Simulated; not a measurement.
A starting guess for TiAl3:

```
CELL_PARAMETERS angstrom
     -1.92685     1.92685     4.29195
      1.92685    -1.92685     4.29195
      1.92685     1.92685    -4.29195
ATOMIC_POSITIONS crystal
  Al 0.50000 0.50000 0.00000
  Al 0.75000 0.25000 0.50000
  Al 0.25000 0.75000 0.50000
  Ti 0.00000 0.00000 0.00000
```

What pressure does r²SCAN (plane waves, PAW) find here?

-2.0 GPa.

Cell and atoms are relaxed under the start's symmetry. What changes?

The volume shrinks by 1.8 % and the energy changes by -2 meV/atom; space group I4/mmm. Structure at the end of this first relaxation, on a 12×12×12 k-mesh:
```
CELL_PARAMETERS angstrom
     -1.91212     1.91212     4.27996
      1.91212    -1.91212     4.27996
      1.91212     1.91212    -4.27996
ATOMIC_POSITIONS crystal
  Al 0.50000 0.50000 0.00000
  Al 0.75000 0.25000 0.50000
  Al 0.25000 0.75000 0.50000
  Ti 0.00000 0.00000 0.00000
```

The cell was relaxed with r²SCAN under the symmetry of its start. The run is not spin-polarised.

Potentials: the later of the program's two PAW sets.
